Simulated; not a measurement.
**WC-type ThAs**

Method: LDA, scalar-relativistic; no spin polarisation; PAW, 420 eV, Γ-centred 10×10×8 mesh, 0.05 eV Gaussian smearing; PAW files: the program's generated set soft_2.

```xyz
2
Lattice="3.9588 0.0000 0.0000 -1.9794 3.4284 0.0000 0.0000 0.0000 3.8316" Properties=species:S:1:pos:R:3 pbc="T T T"
Th    0.0000    0.0000    0.0000
As    1.9794    1.1428    1.9158
```

The start was a prototype's sites filled with these elements. The Crystallography Open Database lists the compound in space group Fm-3m (rock salt), so this is a trial structure.

The cell above was scaled in volume, and shape and atoms were relaxed at each volume within its symmetry. Energies are counted from the cell above.

```json
{"V (Å³/atom)": "24.962", "ΔE (meV/atom)": "13.55", "P from the stress (GPa)": "4.29"}
{"V (Å³/atom)": "25.482", "ΔE (meV/atom)": "3.33", "P from the stress (GPa)": "2.07"}
{"V (Å³/atom)": "26.002", "ΔE (meV/atom)": "0.00", "P from the stress (GPa)": "0.04"}
{"V (Å³/atom)": "26.522", "ΔE (meV/atom)": "2.92", "P from the stress (GPa)": "-1.80"}
{"V (Å³/atom)": "27.042", "ΔE (meV/atom)": "11.54", "P from the stress (GPa)": "-3.48"}
```

Question: Do the energies and the pressures agree? Compare −ΔE/ΔV between neighbouring points (1 meV/Å³ = 0.1602 GPa) with the mean of their pressures.

Answer: 
| interval (Å³/atom) | −ΔE/ΔV (GPa) | mean P (GPa) |
| --- | --- | --- |
| 24.96 to 25.48 | 3.1 | 3.2 |
| 25.48 to 26.00 | 1.0 | 1.1 |
| 26.00 to 26.52 | -0.9 | -0.9 |
| 26.52 to 27.04 | -2.7 | -2.6 |
They differ by 0.03 GPa at most.

Question: What do the two routes give for V0, B0 and B0′?

Answer: A third-order Birch–Murnaghan fit of the energies: V0 = 26.01 Å³/atom, B0 = 96 GPa, B0′ = 3.7. A polynomial of P in ln V, with B = −dP/d ln V at P = 0: V0 = 26.01 Å³/atom, B0 = 96 GPa, B0′ = 3.7.

B0·V0 = 96.2 GPa × 26.01 Å³ = 15.62 eV/atom sets the scale: near the minimum ΔE ≈ ½ B0 V0 x², with x = V/V0 − 1, and a pressure of 1.0 GPa squeezes the volume by about 1 %. At the ends of the curve: x = −4.0 % predicts 12.7 meV/atom and the run gives 13.5; x = +4.0 % predicts 12.3 meV/atom and the run gives 11.5. Compression costs more and expansion less than the parabola says, since the crystal stiffens as it shrinks; B0′ measures that.

These numbers lack spin–orbit coupling. The cell is a metal with an odd number of electrons, and spin polarisation wasn't tried.

Wall times with 2 atoms in the input, where recorded: LDA single point, 10 s; LDA fixed-volume relaxation (4 runs), 13 to 14 s each. They ran on 4 threads (processor not recorded). Each time covers all that its run computed. The program was a development build.
